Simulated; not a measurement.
## Ga$_{2}$Mo, first-principles data

Ga2Mo:
```cif
data_Ga4Mo2
_chemical_formula_sum 'Ga4 Mo2'
_space_group_name_H-M_alt 'P 1'
_space_group_IT_number 1
_cell_length_a 6.10502
_cell_length_b 5.08866
_cell_length_c 4.88751
_cell_angle_alpha 75.433
_cell_angle_beta 53.777
_cell_angle_gamma 50.790
loop_
_space_group_symop_operation_xyz
  'x, y, z'
loop_
_atom_site_label
_atom_site_type_symbol
_atom_site_fract_x
_atom_site_fract_y
_atom_site_fract_z
_atom_site_occupancy
Ga1 Ga 0.08224 0.41776 0.08224 1
Ga2 Ga 0.41776 0.08224 0.41776 1
Ga3 Ga 0.16776 0.83224 0.16776 1
Ga4 Ga 0.83224 0.16776 0.83224 1
Mo1 Mo 0.75000 0.75000 0.75000 1
Mo2 Mo 0.50000 0.50000 0.50000 1
```

Space group Fddd (No. 70); conventional cell a = 5.0022 Å, b = 8.3982 Å, c = 8.8632 Å, α = β = γ = 90.00°.

Method: DFT-PBE with PAW potentials. Structure relaxed to zero pressure with the same functional. Other levels are named where they apply.

**Cell and energy**

Volume per atom: 15.51 Å³
Density: 8.40 g/cm³
Formation energy from the elements (no fitted shifts): -0.089 eV/atom

**Electronic structure**

* **Electronic character**: metallic (no gap)
* **Density of states at the Fermi level**: 0.45 states/eV per atom (mean over ±0.08 eV)

The start of the workflow was typed in or built on a structure type; neither database checked (COD, Materials Project) lists it. Its standing as an ambient phase is unchecked. Symmetry was held in the PBE relaxation; its stability against distortions is not shown here. No spin polarisation was allowed. Axis ratios of metals converge slowly with the k-mesh, so a and c are less sure than the volume. The references are the lowest solids computed at this level, not always the standard phases. Scalar-relativistic: spin–orbit coupling is off unless named, which matters more the heavier the elements.

Potentials: the earlier of the program's two PAW sets.
